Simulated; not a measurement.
Here is the system:

Sc2C:
```cif
data_C3Sc6
_chemical_formula_sum 'Sc6 C3'
_space_group_name_H-M_alt 'R-3m :H'
_space_group_IT_number 166
_space_group_name_Hall '-R 3 2"'
_cell_length_a 3.29900
_cell_length_b 3.29900
_cell_length_c 16.47267
_cell_angle_alpha 90.000
_cell_angle_beta 90.000
_cell_angle_gamma 120.000
loop_
_atom_site_label
_atom_site_type_symbol
_atom_site_symmetry_multiplicity
_atom_site_Wyckoff_symbol
_atom_site_fract_x
_atom_site_fract_y
_atom_site_fract_z
_atom_site_occupancy
Sc1 Sc 6 c 0.00000 0.00000 0.25911 1
C1 C 3 a 0.00000 0.00000 0.00000 1
```
(The calculation used a cell of 3 atoms; values per cell refer to that cell.)

This is the PBEsol-relaxed structure.

All from plane-wave PAW PBEsol, unless another level is named. Estimate the highest zone-centre frequency.

58.8 meV.

Next, the bulk modulus (Birch–Murnaghan fit)?

78.7 GPa.

The start of the workflow was typed in or built on a structure type; neither database checked (COD, Materials Project) lists it. Whether it is the stable phase at ambient conditions was not checked. The cell was relaxed with PBEsol under the symmetry of its start; its stability against distortions is not shown here. No spin polarisation was allowed.

Potentials: the earlier of the program's two PAW sets. The files were generated under PBE; for other functionals the program regenerates the frozen cores, and for LDA and PBEsol the local potential too.
